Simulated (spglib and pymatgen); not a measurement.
```cif
data_Au2Nb
_chemical_formula_sum 'Nb1 Au2'
_space_group_name_H-M_alt 'P6/mmm'
_space_group_IT_number 191
_space_group_name_Hall '-P 6 2'
_cell_length_a 4.67647
_cell_length_b 4.67647
_cell_length_c 2.74310
_cell_angle_alpha 90.000
_cell_angle_beta 90.000
_cell_angle_gamma 120.000
loop_
_atom_site_label
_atom_site_type_symbol
_atom_site_symmetry_multiplicity
_atom_site_Wyckoff_symbol
_atom_site_fract_x
_atom_site_fract_y
_atom_site_fract_z
_atom_site_occupancy
Nb1 Nb 1 a 0.00000 0.00000 0.00000 1
Au1 Au 2 d 0.33333 0.66667 0.50000 1
```

Q: What layers does a cut along (100) meet, and what is the surface unit cell?

A: Surface mesh 2.743 Å × 4.676 Å, angle 90.0°, area 12.83 Å². The stacking repeats (up to a lateral shift) every 4.050 Å. Layers (atoms within 0.1 Å grouped), per mesh:

| layer | height (Å) | atoms | gap to next (Å) |
|---|---|---|---|
| 1 | 0.00 | Au | 1.35 |
| 2 | 1.35 | Au | 1.35 |
| 3 | 2.70 | Nb | 1.35 |

Structure: Materials Project mp-1606, relaxed with DFT. (spglib and pymatgen; tolerance 0.01 Å.)
